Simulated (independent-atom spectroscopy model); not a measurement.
## X-ray reflectivity of MoS₂ / SiO₂

Simulated: specular X-ray reflectivity by Parratt recursion with Névot-Croce roughness and Henke factors; no beam divergence or background; θ is the grazing angle of incidence, not 2θ. Photon energy 8047.8 eV; layers from the top.

| layer | density (g/cm³) | thickness (nm) | roughness of its top (nm) |
| --- | --- | --- | --- |
| MoS₂ | 4.79 | 38.5 | 0.22 |
| SiO₂ | 2.2 | substrate | 0.79 |

(θ (°), log₁₀ R): (0.080, -0.01), (0.110, -0.02), (0.140, -0.02), (0.170, -0.03), (0.200, -0.04), (0.230, -0.05), (0.260, -0.07), (0.290, -0.13), (0.320, -0.58), (0.350, -0.72), (0.380, -1.50), (0.410, -1.19), (0.440, -1.51), (0.470, -1.98), (0.500, -1.62), (0.530, -1.97), (0.560, -2.41), (0.590, -2.00), (0.620, -2.19), (0.650, -2.79), (0.680, -2.40), (0.710, -2.36), (0.740, -2.85), (0.770, -2.88), (0.800, -2.60), (0.830, -2.82), (0.860, -3.27), (0.890, -2.95), (0.920, -2.89), (0.950, -3.26), (0.980, -3.39), (1.010, -3.11), (1.040, -3.21), (1.070, -3.60), (1.100, -3.47), (1.130, -3.31), (1.160, -3.52), (1.190, -3.79), (1.220, -3.58), (1.250, -3.54)

The reflectivity stays below one half from 0.32° on. Away from its ends the grid shows 9 minima deeper than 0.02 in log₁₀ R, and log₁₀ R is -3.5 at 1.25°. Above the critical angle this step would barely resolve the fastest fringes.
